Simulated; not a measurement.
Starting cell, YN (rock salt):

```
YN
1.0
    0.00000     2.42806     2.42806
    2.42806     0.00000     2.42806
    2.42806     2.42806     0.00000
Y N
1 1
Cartesian
  2.42806   2.42806   2.42806
  0.00000   0.00000   0.00000
```

A phonon eigenvector at Γ is frozen into this cell: atom i moves by Q times the vector below, so Q is the largest atomic displacement, in Å. The cell is held. It is one choice among 3 degenerate patterns.

```tsv
atom	x	y	z
Y1	0.000	0.000	0.158
N2	0.000	0.000	-1.000
```

Method: PBEsol (plane waves to 420 eV, PAW, scalar-relativistic). k mesh 12×12×12 (Γ-centred), Fermi-Dirac smearing 0.05 eV. Energies are smeared free energies. The relaxation of YN began in Pnma and ended in this group. YN is run without spin polarisation. YN was relaxed with its symmetry unable to fall. The zero of ΔE is the undisplaced structure.

```csv
Q (Å),−dE/dQ from forces (eV/Å),ΔE (eV/cell)
-0.180,1.008,0.0668
-0.150,0.724,___
-0.120,___,___
-0.090,0.303,0.0110
-0.060,0.162,___
-0.030,0.064,0.0009
0.000,0.000,0.0000
0.030,-0.064,0.0009
0.060,-0.162,___
0.090,-0.303,0.0110
0.120,___,___
0.150,-0.724,___
0.180,-1.008,0.0668
```

**Question.** Fill in the missing entries.

**Answer.** 
- -0.150, ΔE (eV/cell): 0.0409
- -0.120, −dE/dQ from forces (eV/Å): 0.490
- -0.120, ΔE (eV/cell): 0.0228
- -0.060, ΔE (eV/cell): 0.0042
- 0.060, ΔE (eV/cell): 0.0042
- 0.120, −dE/dQ from forces (eV/Å): -0.490
- 0.120, ΔE (eV/cell): 0.0228
- 0.150, ΔE (eV/cell): 0.0409

(A displaced cell: forces are minus the slopes of the energy, force constants its curvatures, and phonons follow from these.)
